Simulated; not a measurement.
TaP:
```cif
data_P4Ta4
_chemical_formula_sum 'Ta4 P4'
_space_group_name_H-M_alt 'I41md'
_space_group_IT_number 109
_space_group_name_Hall 'I 4bw -2'
_cell_length_a 3.29130
_cell_length_b 3.29130
_cell_length_c 11.20667
_cell_angle_alpha 90.000
_cell_angle_beta 90.000
_cell_angle_gamma 90.000
loop_
_atom_site_label
_atom_site_type_symbol
_atom_site_symmetry_multiplicity
_atom_site_Wyckoff_symbol
_atom_site_fract_x
_atom_site_fract_y
_atom_site_fract_z
_atom_site_occupancy
Ta1 Ta 4 a 0.00000 0.00000 0.99933 1
P1 P 4 a 0.00000 0.00000 0.41667 1
```
(The calculation used a cell of 4 atoms; values per cell refer to that cell.)

Relaxed at zero pressure with plane-wave PAW LDA.

Question: The volume is raised by 3 % and shape and atoms relax at that volume. What pressure results, and how do the axes share the change?

Answer: -6.3 GPa; a 0.8 %, b 0.8 %, c 1.3 %; the energy rises by 9 meV/atom.

Question: Give the new structure.

Answer: 
Space group I4₁md (No. 109); a = b = 3.318 Å, c = 11.357 Å, α = β = γ = 90.00°

```json
[
 {"atom": "Ta", "site": "4a", "symmetry": "2mm.", "x": "0.0000", "y": "0.0000", "z": "0.9995"},
 {"atom": "P", "site": "4a", "symmetry": "2mm.", "x": "0.0000", "y": "0.0000", "z": "0.4165"}
]
```

The phase is kept; no other phase was compared at this pressure.

Space group I4_1md. The first step of the workflow began from a Materials Project structure, measured or hypothetical; the Crystallography Open Database copy checked does not list it. COD files the formula under space group No. 141, so this cell is another polymorph or a model. Its standing as an ambient phase is unchecked. Symmetry was held in the LDA relaxation; of distortions, only those at the zone centre were tested. The run is not spin-polarised. Spin–orbit coupling is left out wherever it is not named.

Potentials: the earlier of the program's two PAW sets. The files were generated under PBE; for other functionals the program regenerates the frozen cores, and for LDA and PBEsol the local potential too.
